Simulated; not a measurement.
# From a trial cell to the properties of RaNi (CsCl-type structure)

Level of theory: DFT, r²SCAN, scalar-relativistic, collinear spin; plane waves to 600 eV with PAW datasets, 8×8×8 k-mesh, Gaussian smearing of 0.05 eV. The datasets are the program's generated set soft_2.

The structure was built from a prototype; whether the compound forms in it isn't claimed.

The first cell:

```xyz
2
Lattice="4.2055 0.0000 0.0000 0.0000 4.2055 0.0000 0.0000 0.0000 4.2055" Properties=species:S:1:pos:R:3 pbc="T T T"
Ra    0.0000    0.0000    0.0000
Ni    2.1028    2.1028    2.1028
```

Starting moments (μB, in the order of the atoms): 0.0, 0.8.

The runs in order:

```csv
run,level,k-mesh,kind,V (Å³/atom),P (GPa),E − E(final) (meV/atom),gap on the mesh (eV),largest moment (μB)
1,PBE,6×6×6,fixed cell,37.19,-3.8,–,metal,0.37
2,PBE,6×6×6,fixed cell,36.25,-3.6,–,metal,0.31
3,PBE,6×6×6,fixed cell,34.44,-3.0,–,metal,0.25
4,PBE,6×6×6,fixed cell,32.72,-2.2,–,metal,0.24
5,PBE,6×6×6,fixed cell,31.08,-1.2,–,metal,0.20
6,r²SCAN,8×8×8,fixed cell,31.08,-1.4,2.4,metal,0.45
7,r²SCAN,8×8×8,fixed cell,30.79,-1.2,0.0,metal,0.45
```

At this volume the pressure is -1.2 GPa; it isn't quite the equilibrium of this level of theory.

The final structure (symmetry read at 0.01 Å). Symmetry: Pm-3m, No. 221, cubic system. The conventional cell has a = 3.949 Å, b = 3.949 Å, c = 3.949 Å, α = 90.00°, β = 90.00°, γ = 90.00°. Around Ra (site symmetry m-3m) lie 8 Ni at 3.42 Å. Ni (site symmetry m-3m) is surrounded by 8 Ra at 3.42 Å. (Neighbours are counted to 15 % beyond the shortest distance.)

The electronic state has lower symmetry than the lattice and leaves a non-hydrostatic stress of up to 0.5 GPa in this cell.

Among 2 magnetic starts the lowest energy, to 0.5 meV/atom, came from: ferromagnetic. The next state (no spin polarisation) lies 13.2 meV/atom higher. At the final geometry the gap, band path included, is zero (metallic) and the site spin moments are Ra -0.06; Ni 0.45 μB. The runs in the table took roughly 12 core-minutes.

For elements this heavy, spin–orbit coupling would shift levels and gaps; it isn't included here. The run wasn't fully tested for a lower electronic state. The order of the orbitals lowers the symmetry, along an axis that is one of several equivalent ones. Site moments are of spin, integrated over atomic spheres. Only parallel moments were tried, so the real magnetic order may be another.
